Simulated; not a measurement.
TaRu:
Space group Fm-3m (No. 225); a = 5.169 Å, b = 5.169 Å, c = 5.169 Å, α = 90.00°, β = 90.00°, γ = 90.00°

```tsv
atom	site	symmetry	x	y	z
Ru	4a	m-3m	0.0000	0.0000	0.0000
Ta	4b	m-3m	0.5000	0.5000	0.5000
```
(The calculation used a cell of 2 atoms; values per cell refer to that cell.)

This is the r²SCAN-relaxed structure.

Problem. All from the unnamed program at the r²SCAN level (PAW), unless another level is named. Give the bulk modulus (Birch–Murnaghan fit).

Solution. 214 GPa.

Problem. Predict the elastic constants (relaxed ions, GPa).

Solution. C11 = 392, C12 = 126, C44 = -19.3.

The start of the workflow was typed in or built on a structure type; neither database checked (COD, Materials Project) lists it. COD files the formula under space group No. 123, 221, so this rock-salt cell is a hypothetical model. Symmetry was held in the r²SCAN relaxation. At this level the phase is mechanically unstable. No spin polarisation was allowed. Its formation energy is positive at this level, and with C44 below zero it is not even metastable. As this level gives no gap, shear constants depend on the k-mesh and smearing (Fermi–Dirac, 0.1 eV here). Spin–orbit coupling is left out wherever it is not named.

Potentials: the earlier of the program's two PAW sets. The files were generated under PBE; for other functionals the program regenerates the frozen cores, and for LDA and PBEsol the local potential too.
